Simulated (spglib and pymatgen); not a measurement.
# Cs$_{2}$PtC$_{2}$: one structure

Space group P-3m1 (No. 164); a = 5.7011 Å, b = 5.7011 Å, c = 5.2127 Å, α = 90.00°, β = 90.00°, γ = 120.00°

```csv
atom,site,symmetry,x,y,z
Cs,2d,3m.,0.3333,0.6667,0.2755
Pt,1a,-3m.,0.0000,0.0000,0.0000
C,2c,3m.,0.0000,0.0000,0.3783
```

Q: Which lines does a powder of this crystal give with Co Kα radiation (λ = 1.79026 Å)?

A: Simulated powder pattern, Co Kα, λ = 1.79026 Å (kinematic, ideal powder, no thermal factors, no anomalous dispersion; the 30 strongest lines at most, above 1 %, up to 2θ = 90°):

```json
[
 {"2θ (°)": "19.78", "d (Å)": "5.213", "I/Imax (%)": "7.9", "hkl": "(0001)"},
 {"2θ (°)": "20.89", "d (Å)": "4.937", "I/Imax (%)": "9.4", "hkl": "(1 0 -1 0)"},
 {"2θ (°)": "28.92", "d (Å)": "3.585", "I/Imax (%)": "100", "hkl": "(0 1 -1 1)+(1 0 -1 1)"},
 {"2θ (°)": "36.60", "d (Å)": "2.851", "I/Imax (%)": "70", "hkl": "(1 1 -2 0)"},
 {"2θ (°)": "41.94", "d (Å)": "2.501", "I/Imax (%)": "8.2", "hkl": "(1 1 -2 1)"},
 {"2θ (°)": "42.52", "d (Å)": "2.469", "I/Imax (%)": "1.6", "hkl": "(2 0 -2 0)"},
 {"2θ (°)": "45.70", "d (Å)": "2.305", "I/Imax (%)": "36", "hkl": "(1 0 -1 2)+(0 1 -1 2)"},
 {"2θ (°)": "47.31", "d (Å)": "2.231", "I/Imax (%)": "27", "hkl": "(2 0 -2 1)+(0 2 -2 1)"},
 {"2θ (°)": "57.33", "d (Å)": "1.866", "I/Imax (%)": "1.3", "hkl": "(2 1 -3 0)"},
 {"2θ (°)": "59.92", "d (Å)": "1.792", "I/Imax (%)": "16", "hkl": "(0 2 -2 2)+(2 0 -2 2)"},
 {"2θ (°)": "61.26", "d (Å)": "1.757", "I/Imax (%)": "26", "hkl": "(1 2 -3 1)+(2 1 -3 1)"},
 {"2θ (°)": "62.02", "d (Å)": "1.738", "I/Imax (%)": "2.5", "hkl": "(0003)"},
 {"2θ (°)": "65.90", "d (Å)": "1.646", "I/Imax (%)": "13", "hkl": "(3 0 -3 0)"},
 {"2θ (°)": "66.20", "d (Å)": "1.639", "I/Imax (%)": "7.0", "hkl": "(1 0 -1 3)+(0 1 -1 3)"},
 {"2θ (°)": "69.55", "d (Å)": "1.569", "I/Imax (%)": "2.1", "hkl": "(3 0 -3 1)+(0 3 -3 1)"},
 {"2θ (°)": "72.31", "d (Å)": "1.517", "I/Imax (%)": "19", "hkl": "(2 1 -3 2)+(1 2 -3 2)"},
 {"2θ (°)": "74.22", "d (Å)": "1.484", "I/Imax (%)": "9.0", "hkl": "(1 1 -2 3)"},
 {"2θ (°)": "77.81", "d (Å)": "1.425", "I/Imax (%)": "8.2", "hkl": "(2 2 -4 0)"},
 {"2θ (°)": "78.10", "d (Å)": "1.421", "I/Imax (%)": "4.5", "hkl": "(0 2 -2 3)+(2 0 -2 3)"},
 {"2θ (°)": "81.25", "d (Å)": "1.375", "I/Imax (%)": "1.5", "hkl": "(2 2 -4 1)"},
 {"2θ (°)": "85.04", "d (Å)": "1.324", "I/Imax (%)": "11", "hkl": "(3 1 -4 1)+(1 3 -4 1)"},
 {"2θ (°)": "86.77", "d (Å)": "1.303", "I/Imax (%)": "1.5", "hkl": "(0004)"},
 {"2θ (°)": "89.48", "d (Å)": "1.272", "I/Imax (%)": "6.8", "hkl": "(2 1 -3 3)+(1 2 -3 3)"}
]
```

Structure: Materials Project mp-505825, relaxed with DFT. Worked out with spglib and pymatgen to 0.01 Å.
